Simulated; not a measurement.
RuP2 (space group Pnnm)

```
RuP2
1.0
    5.10265     0.00000     0.00000
    0.00000     5.86860     0.00000
    0.00000     0.00000     2.86199
P Ru
4 2
Direct
  0.33753   0.87183   0.50000
  0.66247   0.12817   0.50000
  0.83753   0.62817   0.00000
  0.16247   0.37183   0.00000
  0.50000   0.50000   0.50000
  0.00000   0.00000   0.00000
```

E(V) scan at fixed shape, V₀ the volume above. The atoms relax within the cell's symmetry.

The numbers are results of PBEsol (plane waves to 420 eV, PAW, scalar-relativistic), not measurements. k mesh 7×6×11 (Γ-centred), Fermi-Dirac smearing 0.05 eV. E stands for the smeared free energy. Stress and pressure are positive under compression. With the shape held, the modulus is that of even scaling; a crystal free to change shape is softer. RuP2 is run without spin polarisation. RuP2 was relaxed with its symmetry unable to fall. ΔE is measured from the relaxed starting cell.

```csv
V (Å³/atom),ΔE (meV/atom)
12.856,114.6
13.094,76.9
13.332,47.6
13.570,25.9
13.808,11.1
14.046,2.7
14.284,0.0
14.522,2.5
14.760,9.8
14.998,withheld
15.236,37.1
15.474,56.2
15.712,78.7
```

Problem. Fit a third-order Birch-Murnaghan form (E₀, V₀, B₀, B₀′ free) to the given rows and predict ΔE at V = 14.998.

Solution. Least squares on the 12 given rows: ΔE = E₀ + (9V₀B₀/16)·y²·[2 + (B₀′ − 4)y], y = (V₀/V)^(2/3) − 1, with V₀ = 14.284 Å³/atom, B₀ = 211.2 GPa (160.2 GPa = 1 eV/Å³; the term in eV is multiplied by 1000), B₀′ = 4.62, E₀ = -0.01 meV/atom; root-mean-square residual 0.02 meV/atom. At 14.998 the fit gives 21.5 meV/atom; the calculation gives 21.5 meV/atom, the same to the digits shown. For the pressure the fit gives -9.2 GPa against the computed -9.2 GPa.

(Under strain, the slope of the energy per volume gives the stress and its curvature an elastic modulus.)
